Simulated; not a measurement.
**EuF₂ single point**

input.yaml

```yaml
crystal:
  lattice:
    - [0.0, 3.00651854, 3.00651854]
    - [3.00651854, 0.0, 3.00651854]
    - [3.00651854, 3.00651854, 0.0]
  atoms:
    - { symbol: Eu, position: [0.0, 0.0, 0.0], spin: 7.0 }
    - { symbol: F, position: [0.25, 0.25, 0.25] }
    - { symbol: F, position: [0.75, 0.75, 0.75] }
kpoints:
  mp_grid: { grid: [7, 7, 7], shift: [0, 0, 0] }
  band_path:
    path:
      - [0.0, 0.0, 0.0]
      - [0.5, 0.0, 0.5]
      - [0.625, 0.25, 0.625]
      - [0.375, 0.375, 0.75]
      - [0.0, 0.0, 0.0]
      - [0.5, 0.5, 0.5]
      - [0.5, 0.25, 0.75]
      - [0.5, 0.0, 0.5]
    npoints: 8
magnetization:
  spin_polarized: true
scf:
  occupations: { method: fermi_dirac }
  lower_state_search: "off"
  max_iter: 200
hamiltonian:
  pseudopotentials: { kind: paw }
  xc: r2scan
basis:
  ecutwfc: 500
  fft_grid_basis: typed
output:
  forces: true
  stress: true
  eigenvalues: true
  bader: true
  populations: true
  elf: true
  write_potential: true
  volumetric_format: npy
  dos:
    e_range: [-12, 8]
    de: 0.05
    projected: { site_lists: { Eu: [Eu], F: [F] } }
checkpoint:
  read: saved_state
```

The saved state is an earlier solution for the same cell, perhaps on another mesh. Magnetic state (reached from a saved solution, and it need not be the lowest): Eu1 up.

Excerpt of what it printed:

```
SCF iter   1: F=-10406.0898 eV  Δρ=2.14e-3  dr2=3.67e-4  dr2_τ=2.15e-3  dr2_m=5.78e-4  M=6.999 μB ∫|m|=7.068 μB
SCF iter   2: F=-10406.0909 eV  Δρ=1.66e-3  dr2=1.37e-4  dr2_τ=1.54e-4  dr2_m=3.57e-4  M=6.999 μB ∫|m|=7.068 μB  κ⁻¹=1.0e0(r=1)
SCF iter   3: F=-10406.0910 eV  Δρ=8.43e-4  dr2=5.86e-5  dr2_τ=4.08e-5  dr2_m=4.79e-5  M=6.998 μB ∫|m|=7.068 μB  κ⁻¹=1.0e-1(r=2)
SCF iter   4: F=-10406.0911 eV  Δρ=1.62e-4  dr2=2.09e-5  dr2_τ=4.83e-7  dr2_m=1.69e-6  M=6.998 μB ∫|m|=7.068 μB  κ⁻¹=2.5e-2(r=3)
SCF iter   5: F=-10406.0911 eV  Δρ=1.10e-4  dr2=1.15e-5  dr2_τ=2.90e-7  dr2_m=3.76e-7  M=6.998 μB ∫|m|=7.068 μB  κ⁻¹=9.0e-4(r=4)
SCF iter   6: F=-10406.0911 eV  Δρ=4.11e-5  dr2=2.55e-7  dr2_τ=5.77e-8  dr2_m=5.49e-7  M=6.998 μB ∫|m|=7.068 μB
SCF iter   7: F=-10406.0911 eV  Δρ=1.91e-5  dr2=1.10e-7  dr2_τ=1.06e-8  dr2_m=6.56e-8  M=6.998 μB ∫|m|=7.068 μB  κ⁻¹=1.0e0(r=1)
SCF iter   8: F=-10406.0911 eV  Δρ=7.17e-6  dr2=4.37e-8  dr2_τ=2.80e-9  dr2_m=7.19e-10  M=6.998 μB ∫|m|=7.068 μB  κ⁻¹=9.4e-3(r=2)
SCF iter   9: F=-10406.0911 eV  Δρ=3.63e-6  dr2=1.16e-8  dr2_τ=8.55e-10  dr2_m=9.72e-11  M=6.998 μB ∫|m|=7.068 μB
Magnetization: 6.9982 μB (18.9991 up, 12.0009 down)
Absolute magnetization: 7.0684 μB (∫|ρ↑−ρ↓|, with the PAW one-centre terms)
Spin contamination: 0.0090 ħ² per cell (⟨S²⟩ above its minimum at these occupations)
Per-site moments (μB) at R_I (Å): [(6.8177, 1.0740), (-0.0085, 1.0740), (-0.0085, 1.0740)]
Free energy (F): -10406.0911 eV
Harris-Foulkes:  -10406.0911 eV  (|F-HF|=1.43e-8)
Internal energy: -10406.0790 eV  (E = F + TS)
E sigma→0 (E₀):  -10406.0851 eV
Entropy (-TS):   -0.0120 eV (-4.010 meV/atom)
Fermi energy:    10.2809 eV
--- Stress (GPa, compression-positive) ---
       -6.2827       0.0000       0.0000
        0.0000      -6.2827       0.0000
        0.0000       0.0000      -6.2827
  P = ⅓ Tr σ = -6.2827 GPa (-62.827 kbar)
--- Löwdin populations: 3 sites ---
  site symbol       q [e]    m [muB]
     0     Eu     16.0042     7.0041
     1      F      7.4720    -0.0075
     2      F      7.4720    -0.0075
  spilling = 0.0017 (of n_electrons = 31.0000)
```

Origin: a known structure type with other elements, at an estimated volume, so it need not be a known compound. Caveats: f shells without a U or exact exchange are poorly placed.

Run time: the run behind this (3 atoms in its input) took 26 s on one thread (processor not recorded). The program was a development build.
